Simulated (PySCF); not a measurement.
A molecule has these computed properties:

```
Property                                                                                                  Value
---------------------------------------------------------------------------------------------------  ----------
mean static polarisability (PBE/def2-TZVPD, PySCF; gas phase, geometry PBE0-D3(BJ)/def2-TZVP)        28.8 bohr³
orbital gap (CAM-B3LYP/def2-TZVPD, PySCF; gas phase, geometry PBE0-D3(BJ)/def2-TZVP)                   10.81 eV
highest occupied level (CAM-B3LYP/def2-TZVPD, PySCF; gas phase, geometry PBE0-D3(BJ)/def2-TZVP)       -19.70 eV
orbital gap (PBE/def2-TZVPD, PySCF; gas phase, geometry PBE0-D3(BJ)/def2-TZVP)                          5.74 eV
highest occupied level (PBE/def2-TZVPD, PySCF; gas phase, geometry PBE0-D3(BJ)/def2-TZVP)             -16.15 eV
mean static polarisability (CAM-B3LYP/def2-TZVPD, PySCF; gas phase, geometry PBE0-D3(BJ)/def2-TZVP)  26.4 bohr³
```

Which substance is it?
(A) CH6HfO (SMILES C[O][HfH3])
(B) H4HfS (SMILES [SH][HfH3])
(C) H3HfO3+ (SMILES [OH][Hf+]([OH])[OH])
(D) F3Hf+ (SMILES [F][Hf+]([F])[F])

D, F3Hf+ (SMILES [F][Hf+]([F])[F]). The others differ: CH6HfO (SMILES C[O][HfH3]) has highest occupied level -6.56 eV (PBE/def2-TZVPD, PySCF; gas phase, geometry B3LYP-D3(BJ)/def2-SVP) and orbital gap 4.30 eV (PBE/def2-TZVPD, PySCF; gas phase, geometry B3LYP-D3(BJ)/def2-SVP); H3HfO3+ (SMILES [OH][Hf+]([OH])[OH]) has orbital gap 4.04 eV (PBE/def2-TZVPD, PySCF; gas phase, geometry r2SCAN-D4/def2-SVP) and highest occupied level -12.59 eV (PBE/def2-TZVPD, PySCF; gas phase, geometry r2SCAN-D4/def2-SVP); H4HfS (SMILES [SH][HfH3]) has highest occupied level -6.93 eV (PBE/def2-TZVPD, PySCF) and orbital gap 3.88 eV (PBE/def2-TZVPD, PySCF).
